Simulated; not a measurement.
How far is this SrScZn₄B₂ from the hull?

These are results of DFT PBE, scalar-relativistic, plane waves, PAW, not measurements. All cells share a 420 eV cutoff and Γ-centred k meshes spaced at most about 0.3 Å⁻¹ (about 0.25 or finer for metals, 2π included). No spin polarisation.

Energies over the elements count from the elements' standard structures at the same level, with no fitted energy shifts.

All energies are static (0 K, no zero-point motion).

The competitors are the elements and 13 reference phases of this chemical system (from databases or known types, among them ScB12, ScB2, ScZn, ScZn12, ScZn2, ScZn3, Sr3Zn, SrB6), relaxed at the same level; other known phases may be missing.

The candidate was reached from: ordered mixture on the second sites of caesium chloride.

```cif
data_structure
_symmetry_space_group_name_H-M 'P4mm'
_symmetry_Int_Tables_number 99
_cell_length_a 3.2637
_cell_length_b 3.2637
_cell_length_c 13.5032
_cell_angle_alpha 90.000
_cell_angle_beta 90.000
_cell_angle_gamma 90.000
_cell_volume 143.84
loop_
_atom_site_label
_atom_site_type_symbol
_atom_site_symmetry_multiplicity
_atom_site_Wyckoff_symbol
_atom_site_fract_x
_atom_site_fract_y
_atom_site_fract_z
_atom_site_occupancy
Sr1 Sr 1 b 0.50000 0.50000 0.11506 1
Sc1 Sc 1 b 0.50000 0.50000 0.81782 1
Zn1 Zn 1 a 0.00000 0.00000 0.94468 1
Zn2 Zn 1 a 0.00000 0.00000 0.29448 1
Zn3 Zn 1 a 0.00000 0.00000 0.48542 1
Zn4 Zn 1 a 0.00000 0.00000 0.68245 1
B1 B 1 b 0.50000 0.50000 0.51912 1
B2 B 1 b 0.50000 0.50000 0.64097 1
```

The lowest competing mixture at this composition:

| phase | space group | source | share of atoms | ΔE_f (eV/atom) |
| --- | --- | --- | --- | --- |
| ScB2 | P6/mmm (No. 191) | Materials Project | 0.3750 | -0.843 |
| SrZn5 | Pnma (No. 62) | Materials Project | 0.5000 | -0.224 |
| SrZn2 | Imma (No. 74) | COD | 0.1250 | -0.242 |

Problem. What are the hull's energy here, the candidate's formation energy and its margin?

Solution. The hull lies at -0.458 eV/atom, the weighted sum of the last column. The candidate has 0.357 eV/atom, which is 0.81 eV/atom above it (0.82 eV/atom from unrounded values). The candidate matches no cell in the subsets of the Crystallography Open Database and the Materials Project at hand. The margin is far too high for a likely synthesis. It holds B–B pairs (shortest 1.65 Å).
